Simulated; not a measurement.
MoRu₃ (space group P6_3/mmc)

```
MoRu3
1.0
    5.46078     0.00000     0.00000
   -2.73039     4.72917     0.00000
    0.00000     0.00000     4.32736
Mo Ru
2 6
Direct
  0.66667   0.33333   0.25000
  0.33333   0.66667   0.75000
  0.83345   0.16655   0.75000
  0.16655   0.83345   0.25000
  0.66690   0.83345   0.25000
  0.33310   0.16655   0.75000
  0.83345   0.66690   0.75000
  0.16655   0.33310   0.25000
```

The volume is varied about the relaxed value V₀ at fixed cell shape. The atoms relax within the cell's symmetry.

Computed with r2SCAN (plane waves to 500 eV, PAW, scalar-relativistic). k mesh 10×10×11 (Γ-centred), Fermi-Dirac smearing 0.05 eV. The energy includes the smearing's −TS. Compression counts positive. With the shape held, the modulus is that of even scaling; a crystal free to change shape is softer. MoRu3 is run without spin polarisation. MoRu3 was relaxed with its symmetry unable to fall. This structure of MoRu3 comes from the Materials Project and wasn't matched to a measured cell, so whether it has been observed is unchecked. The zero of ΔE is the relaxed starting cell. The last digit holds for this mesh only.

| V (Å³/atom) | ΔE (meV/atom) |
|---|---|
| 12.572 | withheld |
| 12.922 | 90.6 |
| 13.271 | 38.3 |
| 13.620 | 9.1 |
| 13.969 | 0.0 |
| 14.318 | 8.3 |
| 14.668 | 31.8 |
| 15.017 | 68.3 |
| 15.366 | 116.3 |

Problem. Fit a third-order Birch-Murnaghan form (E₀, V₀, B₀, B₀′ free) to the given rows and predict ΔE at V = 12.572.

Solution. Least squares on the 8 given rows: ΔE = E₀ + (9V₀B₀/16)·y²·[2 + (B₀′ − 4)y], y = (V₀/V)^(2/3) − 1, with V₀ = 13.969 Å³/atom, B₀ = 319.3 GPa (160.2 GPa = 1 eV/Å³; the term in eV is multiplied by 1000), B₀′ = 4.66, E₀ = 0.00 meV/atom; root-mean-square residual 0.02 meV/atom. At 12.572 the fit gives 169.8 meV/atom; the calculation gives 169.5 meV/atom, so the extrapolation is off by 0.3 (+0.2 %). For the pressure the fit gives 43.0 GPa against the computed 42.8 GPa.

(Under strain, the slope of the energy per volume gives the stress and its curvature an elastic modulus.)
